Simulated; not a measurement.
## Polymorphs of CrPO3

These are results of DFT PBE, scalar-relativistic, plane waves, PAW, not measurements. Settings: cutoff 420 eV, Γ-centred meshes spaced at most about 0.3 Å⁻¹, and about 0.25 Å⁻¹ or finer for metals (2π included), Gaussian smearing. Spin is collinear.

The zero of energy is the elements' standard structures at the same level (O₂ as a molecule); no fitted shifts are applied. The references include black phosphorus.

All energies are static (0 K, no zero-point motion). Only the structures computed here compete, so a lower one can exist. Kohn–Sham gaps at this level usually fall short of measured ones. In such compounds of Cr a zero gap at this level may well be an artefact, since no Hubbard U is applied. The reference form of P is held partly by dispersion forces, which this level lacks. Another magnetic order may lie lower.

Invented guesses were relaxed alike, and ends that match in structure, energy and magnetic state were merged. ΔE counts from the first row. Coordination counts O atoms around Cr and P (those within 1.25 times the shortest such distance or 1.15 times the sum of covalent radii; a plus sign parts nearer from farther groups).

| # | reached from | type and space group | atoms | Å³/atom | coordination | ΔE (meV/atom) | gap on mesh (eV) | moments |
| --- | --- | --- | --- | --- | --- | --- | --- | --- |
| 1 | TlCdF3 type (Cm) | Cm (No. 8) | 10 | 14.4 | Cr 3+1, P 3 | 0 | 1.08 | opposed, 2.4 μB |
| 2 | KNbO3 type (Amm2) | Amm2 (No. 38) | 5 | 14.2 | Cr 4+1, P 2+2 | 183 | 0.00 | parallel, 3.1 μB |
| 3 | BaCO3 type (R3m) | R3m (No. 160) | 5 | 11.5 | Cr 3, P 3 | 356 | 0.00 | parallel, 2.5 μB |

The lowest: Space group Cm (No. 8), monoclinic, a = 6.446 Å, b = 6.332 Å, c = 4.037 Å, β = 119.4°. Cr is surrounded by 3 O at 1.93 Å, 1 O at 2.19 Å and 1 P at 2.29 Å; P is surrounded by 3 O at 1.54–1.60 Å and 1 Cr at 2.29 Å; around O on a site of symmetry 1 lie 1 P at 1.54 Å and 1 Cr at 1.93 Å; O on a site of symmetry m is surrounded by 1 P at 1.60 Å, 1 Cr at 1.93 Å and 1 Cr at 2.19 Å. The opposed moments need a cell of 10 atoms. Its energy over the elements is −1.654 eV/atom. Whether it is stable depends on the other phases of the system, which aren't compared here. An observed structure of this formula, if there is one, may be missing.

```cif
data_structure
_symmetry_space_group_name_H-M 'Cm'
_symmetry_Int_Tables_number 8
_cell_length_a 6.4462
_cell_length_b 6.3321
_cell_length_c 4.0369
_cell_angle_alpha 90.000
_cell_angle_beta 119.398
_cell_angle_gamma 90.000
_cell_volume 143.56
loop_
_atom_site_label
_atom_site_type_symbol
_atom_site_symmetry_multiplicity
_atom_site_Wyckoff_symbol
_atom_site_fract_x
_atom_site_fract_y
_atom_site_fract_z
_atom_site_occupancy
Cr1 Cr 2 a 0.72920 0.50000 0.62569 1
P1 P 2 a 0.05461 0.50000 0.54066 1
O1 O 4 b 0.20715 0.69567 0.57857 1
O2 O 2 a 0.80479 0.50000 0.15193 1
```

The second: Space group Amm2 (No. 38), orthorhombic, a = 3.252 Å, b = 5.148 Å, c = 8.479 Å. Around Cr lie 4 O at 2.08 Å and 1 O at 2.46 Å; P is surrounded by 2 O at 1.60 Å and 2 O at 1.75 Å; O on a site of symmetry mm2 is surrounded by 2 P at 1.75 Å and 1 Cr at 2.46 Å; O on a site of symmetry m is surrounded by 1 P at 1.60 Å and 2 Cr at 2.08 Å. Counting O atoms around Cr and P, the first has Cr 3+1, P 3 and the second has Cr 4+1, P 2+2. Cells relaxed within their symmetry can be saddle points.

```xyz
5
Lattice="3.2516 0.0000 0.0000 0.0000 2.5738 4.2394 0.0000 -2.5738 4.2394" Properties=species:S:1:pos:R:3 pbc="T T T"
Cr    1.6258    0.0000    2.9303
P     0.0000    0.0000    8.2926
O     1.6258    0.0000    0.4705
O     0.0000    1.2944    3.0900
O     0.0000   -1.2944    3.0900
```

Some candidate types were left out of the draw beforehand, so a known form may be missing.
